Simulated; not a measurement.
An input:

Input:
```yaml
crystal:
  lattice:
    - [0.0, 1.7888345233, 1.7888345233]
    - [1.7888345233, 0.0, 1.7888345233]
    - [1.7888345233, 1.7888345233, 0.0]
  atoms:
    - { symbol: Cu, position: [0.0, 0.0, 0.0] }
kpoints:
  mp_grid: { grid: [20, 20, 20] }
hamiltonian:
  xc: r2scan
  pseudopotentials: { kind: paw }
scf:
  occupations: { method: gaussian, width: 0.1 }
relax:
  f_tol: 0.002
  max_steps: 60
  cell: { stress_tol: 0.03 }
output: { eigenvalues: true }
```

Problem. How many symmetry operations and irreducible k-points will the run report?

Solution. 48 operations, 256 of 8000 k-points.

Problem. With a cutoff of 500 eV, how many plane waves at Γ?

Solution. 283.

It took roughly 20 core-seconds on shared server cores.

Space group Fm-3m (fcc (Cu type)). The cell was relaxed with r²SCAN under the symmetry of its start. No spin polarisation was allowed.

Potentials: the later of the program's two PAW sets.

The program is a plane-wave DFT code.
